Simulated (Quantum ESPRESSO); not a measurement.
# Band energies of MoSe₂ monolayer

```
CELL_PARAMETERS angstrom
      3.24516     0.00000     0.00000
     -1.62258     2.81039     0.00000
      0.00000     0.00000    16.30000
ATOMIC_POSITIONS crystal
  Se 0.00000 0.00000 0.89838
  Se 0.00000 0.00000 0.10162
  Mo 0.33333 0.66667 0.00000
```

norm-conserving LDA (Quantum ESPRESSO, 86 Ry, no spin-orbit coupling); path ΓMKΓ; energies in eV from the valence-band maximum.

```csv
k (1/Å),point,band 19,band 20,band 21,band 22,band 23,band 24,band 25,band 26
0.00,Γ,-2.16,-1.97,-1.11,-1.11,-0.37,3.07,3.07,3.33
0.11,,-2.12,-2.09,-1.17,-1.04,-0.38,2.94,3.13,3.13
0.34,,-2.70,-1.84,-1.58,-0.96,-0.48,2.26,2.48,2.89
0.45,,-3.09,-1.85,-1.61,-1.12,-0.64,1.97,2.49,2.64
0.67,,-3.89,-2.36,-1.58,-1.09,-1.03,1.91,2.24,2.94
0.78,,-3.89,-2.55,-1.75,-1.06,-0.86,2.05,2.13,3.23
1.01,,-3.92,-2.79,-1.93,-0.79,-0.58,2.08,2.40,3.61
1.12,M,-3.93,-2.82,-1.95,-0.72,-0.54,2.08,2.48,3.66
1.23,,-3.91,-2.87,-1.94,-1.06,-0.40,2.09,2.50,3.72
1.33,,-3.87,-2.98,-1.92,-1.63,-0.30,2.08,2.61,3.58
1.55,,-3.78,-3.10,-2.94,-2.01,-0.16,1.86,2.83,3.01
1.66,,-3.93,-3.33,-3.08,-2.11,-0.06,1.71,2.64,3.21
1.76,K,-4.14,-3.41,-3.05,-2.16,0.00,1.64,2.59,3.30
1.86,,-3.96,-3.39,-3.08,-2.11,-0.05,1.69,2.62,3.22
1.95,,-3.67,-3.31,-3.15,-1.96,-0.19,1.83,2.68,3.00
2.13,,-3.55,-3.28,-2.72,-1.54,-0.49,1.92,2.52,2.72
2.32,,-3.74,-3.21,-2.01,-1.12,-0.67,1.64,2.37,2.53
2.41,,-3.56,-3.02,-1.74,-0.97,-0.74,1.64,2.35,2.41
2.59,,-3.01,-2.27,-1.66,-0.80,-0.64,1.92,2.30,2.54
2.69,,-2.76,-1.87,-1.80,-0.81,-0.51,2.17,2.37,2.76
2.87,,-2.25,-2.06,-1.29,-0.95,-0.39,2.76,2.86,3.17
3.05,Γ,-2.16,-1.97,-1.11,-1.11,-0.37,3.07,3.07,3.33
```

The LDA gap is direct, 1.64 eV at K. The valence-band maximum lies 5.56 eV below the vacuum level.

Spin-orbit splittings are left out.

Geometry relaxed with LDA.
